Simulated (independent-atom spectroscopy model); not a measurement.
Simulated: specular X-ray reflectivity by Parratt recursion with Névot-Croce roughness and Henke factors; no beam divergence or background; θ is the grazing angle of incidence, not 2θ. Photon energy 8047.8 eV (λ = 1.5406 Å).

Question: A film of ZrO₂ lies on Al₂O₃ (density 3.95 g/cm³, roughness 0.5 nm). What thickness, density and surface roughness give this curve?

(θ (°), log₁₀ R): (0.100, -0.01), (0.150, -0.02), (0.200, -0.03), (0.250, -0.04), (0.300, -0.14), (0.350, -0.51), (0.400, -1.31), (0.450, -1.59), (0.500, -1.59), (0.550, -1.87), (0.600, -2.32), (0.650, -2.48), (0.700, -2.40), (0.750, -2.47), (0.800, -2.75), (0.850, -3.08), (0.900, -3.10), (0.950, -3.01), (1.000, -3.08), (1.050, -3.33), (1.100, -3.61), (1.150, -3.61), (1.200, -3.52), (1.250, -3.57), (1.300, -3.78), (1.350, -4.04), (1.400, -4.06), (1.450, -3.96), (1.500, -3.99), (1.550, -4.16), (1.600, -4.40), (1.650, -4.47), (1.700, -4.38), (1.750, -4.37), (1.800, -4.51), (1.850, -4.73), (1.900, -4.84), (1.950, -4.77), (2.000, -4.74), (2.050, -4.84), (2.100, -5.04), (2.150, -5.18), (2.200, -5.15), (2.250, -5.11), (2.300, -5.18), (2.350, -5.35), (2.400, -5.50), (2.450, -5.51), (2.500, -5.47), (2.550, -5.51), (2.600, -5.65), (2.650, -5.81), (2.700, -5.86), (2.750, -5.83), (2.800, -5.85), (2.850, -5.97), (2.900, -6.12), (2.950, -6.20), (3.000, -6.19), (3.050, -6.20)

Answer: The curve was made with thickness 16.7 nm, density 5.51 g/cm³ and roughness 0.38 nm. In a fit the fringe spacing fixes the thickness, the fringe contrast, and the critical angle where the film's is the higher one, the density, and the decay at high angle the roughness. Three successive clear minima on this grid, from 2.15° to 2.7°, give λ/(2Δsin θ) ≈ 16 nm without a refraction correction.
